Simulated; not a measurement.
BeSe (wurtzite, space group No. 186) under volume change, DFT-HSE06 with PAW potentials, shape and atoms relaxed at each volume.

| V (Å³/atom) | E − E(relaxed) (meV/atom) | P (GPa) |
|---|---|---|
| 15.525 | 40.4 | 9.10 |
| 16.037 | 17.0 | 5.61 |
| 16.549 | 4.0 | 2.60 |
| 17.061 | 0.0 | 0.00 |
| 17.573 | 3.7 | -2.25 |
| 18.085 | 14.1 | -4.20 |
| 18.596 | 30.2 | -5.88 |

What does a third-order Birch–Murnaghan fit give for V₀, B₀ and B′?

V₀ = 17.06 Å³/atom, B₀ = 80.5 GPa, B′ = 3.8.

Space group P6_3mc (wurtzite). The cell is a constructed one: a structure type filled with these elements; neither database checked (COD, Materials Project) lists it. COD files the formula under space group No. 216, so this cell is another polymorph or a model. Its standing as an ambient phase is unchecked. The HSE06 relaxation kept the symmetry of its start; whether a distortion lowers the energy is not shown.

Potentials: the later of the program's two PAW sets.
